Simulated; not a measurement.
**How well does gap foretell ε∞?**

Computed values for 6 crystals follow; one value of ε∞ is withheld.

Levels of theory: ε∞: r²SCAN, linear response, mean over directions (which differ by under 30 %); gap: HSE06, on its own or a semilocal cell. Cells of the HSE06 gaps: its own cell for SrCl2, AgCl, RbCl, KCl, CuCl; the r²SCAN cell for α-quartz SiO2.

Spin–orbit coupling is left out unless named; it moves the gap of SrCl2, AgCl, RbCl by under 0.05 eV.

| crystal | E_g (eV) | ε∞ |
|---|---|---|
| SrCl2 (fluorite) | 6.57 | 2.77 |
| AgCl (rock salt) | 2.42 | 4.52 |
| α-quartz SiO2 | 7.78 | 2.38 |
| RbCl (rock salt) | 6.18 | [?] |
| KCl (rock salt) | 6.41 | 2.25 |
| CuCl (zinc blende) | 2.35 | 4.50 |

### Question
Fit ln(ε∞) = c + k × ln(gap) by least squares to the 5 complete rows, with the units of the table, and predict the withheld value.

### Answer
Logarithms (x, y): SrCl2 (1.883, 1.019); AgCl (0.884, 1.509); α-quartz SiO2 (2.052, 0.867); KCl (1.858, 0.811); CuCl (0.854, 1.504). Means: x̄ = 1.506, ȳ = 1.142. Sums of products about the means: Sxx = 1.376, Sxy = −0.7773. Slope k = −0.7773/1.376 = −0.565; intercept c = 1.142 − (−0.565) × 1.506 = 1.993; r² = 0.94. For RbCl, x = 1.821, so y = 1.993 + (−0.565) × 1.821 = 0.964 and ε∞ = e^(0.964) = 2.62.

The calculation gives 2.24, 15 % below the estimate. The fitted rows scatter by 9 % (standard error of the fit), so this miss is up to twice the scatter, in the logarithm; the row farthest from the line is KCl. The usual reason for the trend: the electronic permittivity sums virtual transitions across the gap. The line is a summary of these rows, no law.

ε∞ is the long-wavelength electronic value; dispersion raises indices towards the gap. HSE06 gaps come from coarse meshes and special points. Where several phases of a formula are at hand, those over 0.1 eV/atom above the lowest were not drawn (by r²SCAN where it compared them, else by the largest value; a layered or molecular lowest phase counts only with a dispersion term); other phases could lie lower still. Crystals of Pb, Bi, Tl or Hg, those whose gap spin–orbit coupling moves by over 0.3 eV, and those of Te, I or Sb with no such test at hand were not drawn. The rows are a sample with a lean to familiar crystals, kept because the fitted rows follow a line with r² over 0.75 in the expected sense, which many samples do not; the withheld row is not an end of the range of gaps, though its ε∞ is the lowest here. Limits of the draw: gap 0.2 eV or more above the photon energy; for ε, a gap over 0.5 eV at its level, values under 300, no layered crystals; no unfamiliar magnets, and cubic perovskites only if shown or known to be stable. As a rule kept out of such tables: 4f compounds, open-shell compounds run without a Hubbard term, cells found unstable in the tests at hand, cells close to a higher symmetry, and runs set to a pressure or over 12 % in volume from the crystal's fullest run.
